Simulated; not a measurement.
# Notes on KZn$_{4}$As$_{3}$

```
K Zn As
1.0
     4.16347    0.00000    0.00000
    -2.08173    3.60567    0.00000
     0.00000   -2.40378   11.72722
K Zn As
1 4 3
Direct
  0.50000 0.00000 0.50000
  0.30324 0.60648 0.90972
  0.69676 0.39352 0.09028
  0.08656 0.17312 0.25968
  0.91344 0.82688 0.74032
  0.23407 0.46814 0.70221
  0.76593 0.53186 0.29779
  0.00000 0.00000 0.00000
```

The numbers come from plane-wave PAW DFT: r2SCAN, no spin polarisation, 500 eV, 8×8×8 Γ-centred k points, fermi-dirac occupations (width 0.1205 eV). Nothing was relaxed.

Question: What is the formation energy?

Answer: -0.38 eV an atom against the elements' usual phases (free molecules for gases, crystals otherwise, with no correction for O₂ or N₂), so it is bound against them; other compounds may still compete. Relaxing would lower it.

Question: What do density and ELF say about some of the short contacts?

Answer: Zn–As at 2.43 Å: least valence density 0.43 e/Å³ and ELF 0.40 there. K–As at 3.38 Å: least valence density 0.07 e/Å³ and ELF 0.04 there, a closed-shell (ionic or weak) contact. K–Zn at 3.70 Å: least valence density 0.04 e/Å³ and ELF 0.02 there. Both are smooth PAW fields, read partly inside the augmentation spheres.

Question: What does the stress say?

Answer: The pressure is -0.2 GPa (compression positive), so with the atoms held at these fractions the cell is close to zero pressure.

Question: Metal or insulator? Give the gap.

Answer: The gap is 0.43 eV, direct at the points sampled. A semilocal functional usually gives too small a gap.

Question: How is the charge shared?

Answer: Bader charges in e: K +0.78, Zn +0.54 to +0.61, As -1.06 to -1.01. In the mean K gives up most and As takes most.

Origin: a known structure type with other elements, at an estimated volume, so it need not be a known compound.

Cost: the run behind this (8 atoms in its input) took 3.8 min on one thread (processor not recorded). The program was a development build.
